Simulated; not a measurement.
ZnF₂:
```cif
data_F4Zn2
_chemical_formula_sum 'Zn2 F4'
_space_group_name_H-M_alt 'P 1'
_space_group_IT_number 1
_cell_length_a 4.71711
_cell_length_b 4.71711
_cell_length_c 3.12869
_cell_angle_alpha 90.000
_cell_angle_beta 90.000
_cell_angle_gamma 90.000
loop_
_space_group_symop_operation_xyz
  'x, y, z'
loop_
_atom_site_label
_atom_site_type_symbol
_atom_site_fract_x
_atom_site_fract_y
_atom_site_fract_z
_atom_site_occupancy
Zn1 Zn 0.50000 0.50000 0.50000 1
Zn2 Zn 0.00000 0.00000 0.00000 1
F1 F 0.69616 0.69616 0.00000 1
F2 F 0.30384 0.30384 0.00000 1
F3 F 0.80384 0.19616 0.50000 1
F4 F 0.19616 0.80384 0.50000 1
```

Relaxed with PBEsol.

Q: Decompose the optical modes at the zone centre into irreducible representations, and say which are infrared and Raman allowed.

A: Point group 4/mmm: Γ_opt = A1g + A2g + A2u + B1g + 2B1u + B2g + Eg + 3Eu. Infrared: A2u, Eu. Raman: A1g, B1g, B2g, Eg.

Q: Assign frequencies (DFPT, the unnamed program at the PBEsol level (PAW); without the LO–TO term).

A: B1g 63, B1u 115, Eu 161, Eu 238, Eg 239, A2g 239, A2u 292, A1g 329, B1u 352, Eu 373, B2g 504 cm⁻¹.

Subscripts of B labels follow the axes of the standard setting.

Space group P4_2/mnm (rutile). Symmetry was held in the PBEsol relaxation; phonons on a q-mesh show no instability.

Potentials: the later of the program's two PAW sets.
